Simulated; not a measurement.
# Calculated Bi-209 NMR of the central transition for Bi₂Te₃

Cell: a Materials Project structure (computed, not necessarily an observed phase), taken as it stands.

```xyz
5
Lattice="2.2091 1.2754 10.7524 -2.2091 1.2754 10.7524 0.0000 -2.5508 10.7524" Properties=species:S:1:pos:R:3 pbc="T T T"
Bi    0.0000    0.0000   19.4566
Bi    0.0000    0.0000   12.8007
Te    0.0000    0.0000   25.2637
Te    0.0000    0.0000    0.0000
Te    0.0000    0.0000    6.9936
```

Sites (sets of like atoms) are named by element and the number of their first atom in this list.

Method: Kohn–Sham DFT, PBE, plane waves and PAW, scalar-relativistic, 420 eV cutoff, Γ-centred 9×9×9 k-points, Fermi–Dirac smearing 0.01 eV.

Bi-209 has I = 9/2 and Q = -516.0 mb (Pyykkö 2018); at 11.7 T its Larmor frequency is ν₀ = 81.5 MHz (from the bare nuclear moment; shielding lowers the observed one by a per cent or two). Only the quadrupole interaction is simulated: positions count from each site's isotropic chemical shift, and J coupling is left out, as are shift anisotropy and dipolar coupling, which fast spinning averages.

Simulated pattern of one Bi site (fast magic-angle spinning, Gaussian broadening 0.4 kHz):

| offset (kHz) | height |
| --- | --- |
| -16.92 | 0 |
| -16.52 | 0 |
| -16.12 | 3 |
| -15.72 | 4 |
| -15.33 | 4 |
| -14.93 | 4 |
| -14.53 | 5 |
| -14.13 | 5 |
| -13.74 | 5 |
| -13.34 | 5 |
| -12.94 | 5 |
| -12.54 | 5 |
| -12.15 | 5 |
| -11.75 | 5 |
| -11.35 | 6 |
| -10.96 | 6 |
| -10.56 | 10 |
| -10.16 | 67 |
| -9.76 | 70 |
| -9.37 | 48 |
| -8.97 | 41 |
| -8.57 | 36 |
| -8.17 | 35 |
| -7.78 | 33 |
| -7.38 | 32 |
| -6.98 | 32 |
| -6.58 | 31 |
| -6.19 | 32 |
| -5.79 | 32 |
| -5.39 | 33 |
| -5.00 | 34 |
| -4.60 | 36 |
| -4.20 | 39 |
| -3.80 | 43 |
| -3.41 | 50 |
| -3.01 | 62 |
| -2.61 | 100 |
| -2.21 | 66 |
| -1.82 | 2 |
| -1.42 | 0 |

Problem. Which |C_Q| and η does the pattern imply?

Solution. The pattern spans 13.9 kHz before broadening and its centre of gravity is at -6.49 kHz, which fixes P_Q; the places of the horns and steps fix η. That gives P_Q = 19.5 MHz, |C_Q| = 19.5 MHz and η = 0.00. The sign of C_Q can't be read from the pattern.

An axis of threefold or higher order runs through Bi, so V_zz lies along it and η is zero.

Spin–orbit coupling is left out, which by the program's warning shifts gradients at and beside heavy atoms such as Bi by some per cent, and by up to a factor of two. Newer work puts Q(²⁰⁹Bi) near −420 mb, which would lower these couplings by about a fifth.

Run time: the run behind this (5 atoms in its input) took 1.7 min on one thread of Arm Neoverse N1, with a peak memory of 0.77 GiB. Launch command: `dft run input.yaml --threads 1 --pin off --max-ram 3072MiB --backend cpu --events-out ev --progress --plain --runs-dir out`. The host was shared with other jobs. The program was a development build.
